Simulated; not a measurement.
Input:

Input:
```yaml
crystal:
  lattice:
    - [2.1719744853, 1.2539900538, 3.9242945745]
    - [-2.1719744853, 1.2539900538, 3.9242945745]
    - [0.0, -2.5079801075, 3.9242945745]
  atoms:
    - { symbol: Al, position: [0.5, 0.5, 0.5] }
    - { symbol: Al, position: [0.0, 0.0, 0.0] }
    - { symbol: H, position: [0.4026412999, 0.75, 0.0973587001] }
    - { symbol: H, position: [0.5973587001, 0.25, 0.9026412999] }
    - { symbol: H, position: [0.0973587001, 0.4026412999, 0.75] }
    - { symbol: H, position: [0.9026412999, 0.5973587001, 0.25] }
    - { symbol: H, position: [0.75, 0.0973587001, 0.4026412999] }
    - { symbol: H, position: [0.25, 0.9026412999, 0.5973587001] }
kpoints:
  mp_grid: { grid: [8, 8, 8] }
  band_path:
    path:
      - [[0.0, 0.0, 0.0], [0.5, 0.5, 0.5], [0.7652605161, 0.2347394839, 0.5]]  # Γ-T-H_2
      - [[0.5, -0.2347394839, 0.2347394839], [0.5, 0.0, 0.0], [0.0, 0.0, 0.0], [0.367369742, -0.367369742, 0.0]]  # H_0-L-Γ-S_0
      - [[0.632630258, 0.0, 0.367369742], [0.5, 0.0, 0.5], [0.0, 0.0, 0.0]]  # S_2-F-Γ
      - [VBM, CBM]
    npoints: 16
basis: { xc_grid: 2 }
hamiltonian:
  xc: pbesol
  pseudopotentials: { kind: paw }
scf:
  n_extra_bands: 16
  convergence: { dr2_threshold: 0.0000000001 }
  occupations: { method: fixed }
checkpoint: { write: static.run }
output:
  forces: true
  stress: true
  eigenvalues: true
  cutoff_correction: 700 eV
  dos:
    e_range: [-15.0, 12.0]
    de: 0.05
    nscf_kmesh: { grid: [12, 12, 12] }
    projected: { site_lists: { cell: [Al, H] } }
```

Output (shortened):

```
Pseudopotential: Al, paw, valence charge 3
Pseudopotential: H, paw, valence charge 1
Functional definition: PBEsol
Crystal: 8 atoms, lattice volume = 64.130 Å³
Basis set: ecut = 420 eV, 1249 PW (Γ), exchange–correlation on 64×64×64 points (8 copies of the dense FFT grid, shifted against one another)
Bands: 22, of which v1, the nominal top of the filled ones, is band 6 counted from 1 (5 counted from 0)
Symmetry: 12 space group operations
Space group: R-3c (ITA 167), of the structure as read, at distance tolerance 4.0e-5 Å
k-points: 65 of 512
SCF iter   1: F=—  HF=-1143.012723 eV  |F-HF|=—  |Δ(HF+E_count)|=         —  Δρ=8.14e-3  dr2=2.72e-2  ethr=1.77e-3  ⟨swp⟩=4.2  Hψ=6231  notcnv=0  defer=711
preconditioner: auto → none
SCF iter   2: F=—  HF=-1143.005869 eV  |F-HF|=—  |Δ(HF+E_count)|=   6.85e-3  Δρ=3.00e-3  dr2=3.80e-3  ethr=2.27e-4  ⟨swp⟩=1.0  Hψ=1951  notcnv=0  defer=651
SCF iter   3: F=—  HF=-1143.004953 eV  |F-HF|=—  |Δ(HF+E_count)|=   9.16e-4  Δρ=1.26e-4  dr2=1.00e-5  ethr=3.17e-5  ⟨swp⟩=2.4  Hψ=1240  notcnv=0  defer=757
SCF iter   4: F=—  HF=-1143.004966 eV  |F-HF|=—  |Δ(HF+E_count)|=   1.29e-5  Δρ=2.02e-5  dr2=1.06e-7  ethr=8.35e-8  ⟨swp⟩=2.0  Hψ=1210  notcnv=0  defer=610
SCF iter   5: F=—  HF=-1143.004966 eV  |F-HF|=—  |Δ(HF+E_count)|=   1.77e-7  Δρ=1.50e-6  dr2=1.43e-9  ethr=8.83e-10  ⟨swp⟩=2.5  Hψ=1201  notcnv=0  defer=610
SCF iter   6: F=-1143.004966 eV  HF=-1143.004966 eV  |F-HF|=2.05e-11  |Δ(HF+E_count)|=  6.20e-10  Δρ=2.41e-7  dr2=1.61e-11  ethr=1.00e-12  ⟨swp⟩=10.2  Hψ=9885  notcnv=0
SCF 1 converged in 6 iterations: F = -1143.004966 eV  dr2 = 1.61e-11
NSCF: frozen V_eff on 32 k-points
NSCF: frozen V_eff on 32 k-points
NSCF: frozen V_eff on 32 k-points
NSCF: frozen V_eff on 32 k-points
NSCF: frozen V_eff on 32 k-points
NSCF: frozen V_eff on 20 k-points
NSCF: frozen V_eff on 3 k-points
NSCF: frozen V_eff on 27 k-points
NSCF: frozen V_eff on 16 k-points
NSCF: frozen V_eff on 13 k-points
NSCF: frozen V_eff on 21 k-points
NSCF: frozen V_eff on 10 k-points
NSCF: frozen V_eff on 10 k-points
NSCF: frozen V_eff on 18 k-points
NSCF: frozen V_eff on 13 k-points
NSCF: frozen V_eff on 16 k-points
NSCF: frozen V_eff on 6 k-points
NSCF: frozen V_eff on 8 k-points
NSCF: frozen V_eff on 132 k-points
NSCF: frozen V_eff on 189 k-points
SCF converged after 6 iterations
Free energy (F): -1143.004966 eV
Harris-Foulkes:  -1143.004966 eV  (|F-HF|=2.05e-11)
Internal energy: -1143.004966 eV  (E = F + TS)
E sigma→0 (E₀):  -1143.004966 eV
Estimated correction to a cutoff of 700 eV: -0.010949 eV
Fermi energy:    1.495930 eV
--- Per-component energies (eV) ---
  E_band       = -20.502039
  E_kinetic    = 131.091639
  E_local      = -80.513198  (includes V_loc(G=0)·N_el)
  E_nonlocal   = 28.168333
  E_hartree    = 20.092166
  E_xc         = -132.587809
  E_vxc        = -128.516622  (∫ρ·V_xc dr)
  E_paw        = -912.322948  (= ΣΔE_a)
  E_vpaw       = -10.908841  (= ΣTr[D̂ρ^β])
  E_aug_tail   = -0.007686  (compensation charges beyond the density's cutoff)
  E_ewald      = -196.963741
  E_core_change = 0.038278  (= ΣΔE_core)
  E_smearing   =  0.000000  (= −TS)
  E_closure    = 0.000000  (closes the sum)
  Σ components = -1143.004966   (vs F -1143.004966, Δ=0.00e0)
  [band-id]    e_kinetic+e_local+e_nonlocal+2·e_hartree+e_vxc+e_vpaw+e_augmentation_tail = -20.502043   (vs E_band -20.502039, Δ=-4.28e-6)
--- Forces (eV/Å), atoms counted from 1 ---
  atom   1  Al     0.00000000     0.00000000     0.00000000
  atom   2  Al     0.00000000     0.00000000     0.00000000
  atom   3  H      0.00017513     0.00030333     0.00000000
  atom   4  H     -0.00017513    -0.00030333     0.00000000
  atom   5  H     -0.00035026     0.00000000     0.00000000
  atom   6  H      0.00035026     0.00000000     0.00000000
  atom   7  H      0.00017513    -0.00030333     0.00000000
  atom   8  H     -0.00017513     0.00030333     0.00000000
  max |Σ_I F_I| component: 2.44e-19 eV/Å
--- Stress (GPa, compression-positive) ---
       -0.005560       0.000000       0.000000
        0.000000      -0.005560       0.000000
        0.000000       0.000000       0.004786
  P = ⅓ Tr σ = -0.0021 GPa (-0.021 kbar)
--- Band table (eV; the first three rows and the last of 65) ---
  k-point 0: bands = ["-7.5035", "-0.9183", "0.0382", "0.0382", "1.3886", "1.3886", "3.8943", "7.1651", "7.2296", "7.2296", "8.5247", "8.5247", "8.8525", "10.0715", "12.6070", "18.8678", "18.8678", "19.2624", "19.2624", "20.5712", "20.8104", "22.4814"]
  k-point 1: bands = ["-7.3399", "-0.9793", "-0.5464", "-0.0517", "1.1852", "1.3417", "4.2601", "6.8854", "7.0012", "7.7214", "7.8628", "8.8451", "10.2328", "11.1091", "13.2599", "16.8010", "17.9159", "19.4040", "19.6548", "20.3673", "20.6894", "21.7898"]
  k-point 2: bands = ["-6.8522", "-2.1428", "-0.6413", "-0.1998", "0.7142", "1.0814", "4.8165", "6.3895", "6.9676", "7.7041", "8.7959", "10.4734", "12.2295", "13.1428", "14.1196", "15.1493", "15.9104", "17.4105", "19.5888", "19.9638", "20.8744", "21.2715"]
  k-point 64: bands = ["-5.3388", "-5.3388", "0.4018", "0.4018", "0.4018", "0.4018", "6.4733", "6.4733", "9.5770", "9.5770", "9.5770", "9.5770", "11.6346", "11.6346", "15.4321", "15.4321", "15.4557", "15.4557", "15.4557", "15.4557", "20.4836", "20.4836"]
```

Cost: roughly 21 core-seconds on shared cores.

The first step of the workflow began from a Materials Project structure, measured or hypothetical; the Crystallography Open Database files this formula in space group No. 167, but the cells were not matched. Whether it is the stable phase at ambient conditions was not checked. The cell was relaxed with PBEsol under the symmetry of its start; whether a distortion lowers the energy is not shown.

Potentials: the later of the program's two PAW sets.

The program is a plane-wave DFT code.
